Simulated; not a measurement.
Sc₂NS₂:
```xyz
5
Lattice="3.3320 0.0000 0.0000 -1.6660 2.8856 0.0000 0.0000 0.0000 38.0000" Properties=species:S:1:pos:R:3 pbc="T T F"
S      0.0000     1.9238    16.0612
Sc     1.6660     0.9619    17.7236
N      0.0000     0.0000    19.0000
Sc     0.0000     1.9238    20.2764
S      1.6660     0.9619    21.9388
```
The layer is periodic in x and y and isolated along z.

Relaxed with PBE.

Problem. Decompose the optical modes at Γ and say which are infrared and Raman allowed.

Solution. Point group -3m: 2A1g + 2A2u + 2Eg + 2Eu. Infrared: A2u, Eu. Raman: A1g, Eg.

Problem. Assign frequencies (DFPT, plane-wave PAW PBE).

Solution. Eg 115, Eu 184, A1g 198, Eg 208, A2u 228, Eu 319, A1g 386, A2u 464 cm⁻¹.

Space group P-3m1 (M2XT2 MXene (fcc sites)-type). The layer was typed in or built on a layer type; whether it exists free-standing was not checked. The PBE relaxation kept the symmetry of its start; its stability against distortions is not shown here. The workflow began spin-polarised and lost its moments. As this level gives no gap, phonon frequencies hold no LO–TO term and depend on the k-mesh and smearing (Fermi–Dirac, 0.1 eV here).

Potentials: the later of the program's two PAW sets.
